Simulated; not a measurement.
The relaxed structure here is a generated cell of TiOs: the first start was made by placing the elements on the sites of a structure type, and the end was not matched to a known phase here, so it may be hypothetical.

A relaxed structure of TiOs. All values below come from PBE (plane waves to 420 eV, PAW, scalar-relativistic).

```cif
data_Os2Ti2
_chemical_formula_sum 'Os2 Ti2'
_space_group_name_H-M_alt 'P 1'
_space_group_IT_number 1
_cell_length_a 4.38505
_cell_length_b 4.38505
_cell_length_c 4.38505
_cell_angle_alpha 60.000
_cell_angle_beta 60.000
_cell_angle_gamma 60.000
loop_
_space_group_symop_operation_xyz
  'x, y, z'
loop_
_atom_site_label
_atom_site_type_symbol
_atom_site_fract_x
_atom_site_fract_y
_atom_site_fract_z
_atom_site_occupancy
Os1 Os 0.75000 0.75000 0.75000 1
Os2 Os 0.50000 0.50000 0.50000 1
Ti1 Ti 0.00000 0.00000 0.00000 1
Ti2 Ti 0.25000 0.25000 0.25000 1
```

### Question
Find the space group and the Wyckoff positions (tolerance 0.01 Å).

### Answer
Space group Fd-3m, origin choice 1 (No. 227); a = b = c = 6.2014 Å, α = β = γ = 90.00°

| atom | site | symmetry | x | y | z |
|---|---|---|---|---|---|
| Os | 8a | -43m | 0.0000 | 0.0000 | 0.0000 |
| Ti | 8b | -43m | 0.5000 | 0.5000 | 0.5000 |

This is the AFLOW prototype AB_cF16_227_a_b (B32, as in NaTl).

### Question
Give the shortest distances between elements (the closest pairs, up to four, under 3.6 Å).

### Answer
Os–Ti 2.69 Å; Os–Os 2.69 Å; Ti–Ti 2.69 Å.

- Volume per atom: 14.91 Å³
- Band gap: zero (metallic)
- Density of states at the Fermi level: about 1.2 states/eV/atom (0.05 eV Fermi–Dirac broadening, 13×13×13 k-mesh)

No spin polarisation in the result.

The run could not lose the symmetry of its start: the end is stationary, and may be a saddle point rather than a minimum.

All atoms sit on sites fixed by symmetry, so only the cell could relax.
